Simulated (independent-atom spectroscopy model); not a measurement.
X-ray reflectivity of V / Ag / Cr / SiO₂

Calculated: specular X-ray reflectivity by Parratt recursion with Névot-Croce roughness and Henke factors; no beam divergence or background; θ is the grazing angle of incidence, not 2θ. Photon energy 10000 eV; layers from the top.

```
layer  density (g/cm³)  thickness (nm)  roughness of its top (nm)
    V             5.82            14.8                        0.2
   Ag            10.11            8.01                       0.61
   Cr             6.55            3.19                       0.23
 SiO₂              2.2       substrate                       0.12
```

(θ (°), log₁₀ R): (0.080, -0.02), (0.110, -0.02), (0.140, -0.03), (0.170, -0.05), (0.200, -0.06), (0.230, -0.09), (0.260, -0.14), (0.290, -0.34), (0.320, -1.35), (0.350, -0.53), (0.380, -0.65), (0.410, -1.37), (0.440, -2.82), (0.470, -1.95), (0.500, -2.14), (0.530, -2.05), (0.560, -1.91), (0.590, -2.09), (0.620, -2.70), (0.650, -3.36), (0.680, -3.00), (0.710, -2.99), (0.740, -2.77), (0.770, -2.50), (0.800, -2.49), (0.830, -2.86), (0.860, -4.37), (0.890, -3.26), (0.920, -2.86), (0.950, -2.99), (0.980, -3.75), (1.010, -3.70), (1.040, -3.07), (1.070, -3.01), (1.100, -3.40), (1.130, -4.39), (1.160, -3.42), (1.190, -3.10), (1.220, -3.19), (1.250, -3.74), (1.280, -5.66), (1.310, -3.78), (1.340, -3.57), (1.370, -3.87), (1.400, -5.44), (1.430, -4.16), (1.460, -3.70), (1.490, -3.73), (1.520, -4.18), (1.550, -5.37)

The reflectivity stays below one half from 0.29° on. Away from its ends the grid shows 9 minima deeper than 0.02 in log₁₀ R, and log₁₀ R is -5.4 at 1.55°.
